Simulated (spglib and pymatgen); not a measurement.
## WBr6 structure problem

Space group R-3, hexagonal axes (No. 148); a = b = 6.5605 Å, c = 17.8965 Å, α = β = 90.00°, γ = 120.00°

| atom | site | symmetry | x | y | z |
|---|---|---|---|---|---|
| W | 3a | -3. | 0.0000 | 0.0000 | 0.0000 |
| Br | 18f | 1 | 0.3628 | 0.0244 | 0.2540 |

Q: Which reflections appear in the electron diffraction pattern down [001]?

A: one of each Friedel pair, out to 0.61 1/Å (kinematic intensities, thin crystal, no double diffraction; above 0.5 % of the strongest):

| hkl | g (1/Å) | d (Å) | I (%) |
|---|---|---|---|
| 2 -1 0 | 0.305 | 3.280 | 7.9 |
| 110 | 0.305 | 3.280 | 7.9 |
| 1 -2 0 | 0.305 | 3.280 | 7.9 |
| 300 | 0.528 | 1.894 | 100 |
| 3 -3 0 | 0.528 | 1.894 | 100 |
| 030 | 0.528 | 1.894 | 100 |
| 4 -2 0 | 0.610 | 1.640 | 1.6 |
| 220 | 0.610 | 1.640 | 1.6 |
| 2 -4 0 | 0.610 | 1.640 | 1.6 |

The structure is the DFT-relaxed one (GGA, GGA+U or r2SCAN) of Materials Project entry mp-28483. By spglib and pymatgen, symprec 0.01 Å.
